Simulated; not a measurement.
A sheet of C₃H (diamond (111) sheet of 3 bilayers, P-3m1 in the vacuum cell, 8 atoms) under equal strain ε along x and y, atoms relaxed, plane-wave PAW PBE. Strained cells keep size and symmetry, so buckling is not allowed; words on stability below refer to the unstrained layer.

| ε (%) | tension xx (N/m) | gap on the k-mesh (eV) |
|---|---|---|
| -4 | -37.51 | 2.31 |
| -2 | -17.06 | 2.62 |
| 0 | 0.00 | 2.88 |
| 2 | ? | ? |
| 4 | 25.60 | 3.24 |

Q: Fit the shown tensions and predict the withheld one.

A: A parabola gives σ = 0.09 + 788.1ε + (-3769)ε² N/m, whose slope estimates C11 + C12. At ε = 0.02 that is 14.34 N/m. The run itself gave 14.10 N/m.

Q: Do the same for the gap, with a straight line.

A: E_g = 2.82 + (11.44)ε eV gives 3.05 eV. The run gave 3.08 eV.

The layer was typed in or built on a layer type; whether it exists free-standing was not checked. Symmetry was held in the PBE relaxation; its stability against distortions is not shown here.

Potentials: the later of the program's two PAW sets.
